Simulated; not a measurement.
Li (hcp (Mg type)), relaxed and computed with several functionals (plane waves, PAW).

```csv
functional,a (Å),c (Å),V (Å³/atom),B₀ by P(V) fit (GPa),K_Hill (GPa),G_Hill (GPa),"highest Γ mode, no LO–TO term (cm⁻¹)",Θ_D (K)
r²SCAN,3.092,5.063,20.96,13.0,13.0,5.3,322,375
LDA,2.991,4.895,18.96,15.0,15.0,5.8,329,388
PBEsol,[?],[?],[?],[?],[?],[?],[?],[?]
```

### Question
Complete the blanks.

### Answer

- PBEsol, a (Å): 3.053
- PBEsol, c (Å): 5.003
- PBEsol, V (Å³/atom): 20.20
- PBEsol, B₀ by P(V) fit (GPa): 13.7
- PBEsol, K_Hill (GPa): 13.7
- PBEsol, G_Hill (GPa): 5.5
- PBEsol, highest Γ mode, no LO–TO term (cm⁻¹): 319
- PBEsol, Θ_D (K): 380

Not the usual ambient phase: Li, hcp (Mg type). All cells were relaxed under the symmetry of their starts (and spin orders); stability against distortions was not tested throughout.

Potentials: the earlier of the program's two PAW sets. The files were generated under PBE; for other functionals the program regenerates the frozen cores, and for LDA and PBEsol the local potential too.

The program is a plane-wave DFT code.
